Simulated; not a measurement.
An input:

Input:
```yaml
crystal:
  lattice:
    - [1.4889493168, 0.8596452889, 4.794640761]
    - [-1.4889493168, 0.8596452889, 4.794640761]
    - [0.0, -1.7192905778, 4.794640761]
  atoms:
    - { symbol: Al, position: [0.0022689318, 0.0022689318, 0.0022689318] }
    - { symbol: N, position: [0.8691896052, 0.8691896052, 0.8691896052] }
    - { symbol: C, position: [0.4865075303, 0.4865075303, 0.4865075303] }
    - { symbol: C, position: [0.3920009327, 0.3920009327, 0.3920009327] }
kpoints:
  mp_grid: { grid: [16, 16, 16] }
  band_path:
    path:
      - [[0.0, 0.0, 0.0], [0.5, 0.5, 0.5], [0.8119026919, 0.1880973081, 0.5]]  # Γ-T-H_2
      - [[0.5, -0.1880973081, 0.1880973081], [0.5, 0.0, 0.0], [0.0, 0.0, 0.0], [0.344048654, -0.344048654, 0.0]]  # H_0-L-Γ-S_0
      - [[0.655951346, 0.0, 0.344048654], [0.5, 0.0, 0.5], [0.0, 0.0, 0.0]]  # S_2-F-Γ
    npoints: 16
basis: { xc_grid: 2 }
hamiltonian:
  xc: pbe
  pseudopotentials: { paw: { folder: ./paw }, kind: paw }
scf:
  n_extra_bands: 8
  convergence: { dr2_threshold: 0.0000000001 }
  occupations: { method: gaussian, width: 0.05 }
checkpoint: { write: metal.run }
output:
  forces: true
  stress: true
  eigenvalues: true
  cutoff_correction: 700 eV
  dos:
    e_range: [-15.0, 12.0]
    de: 0.05
    nscf_kmesh: { grid: [24, 24, 24] }
    projected: { site_lists: { cell: [Al, C, N] } }
```

Q: How many symmetry operations and irreducible k-points will the run report?

A: 6 operations, 417 of 4096 k-points.

Q: With a cutoff of 420 eV, how many plane waves at Γ?

A: 695.

It took roughly 2.1 core-minutes on shared server cores.

Space group R3m. The start of the workflow was typed in or built on a structure type; neither database checked (COD, Materials Project) lists it. Its standing as an ambient phase is unchecked. The PBE relaxation kept the symmetry of its start; whether a distortion lowers the energy is not shown. Its formation energy is positive at this level, so the cell may be metastable or incomplete.

Potentials: the earlier of the program's two PAW sets.

The program is a plane-wave DFT code.
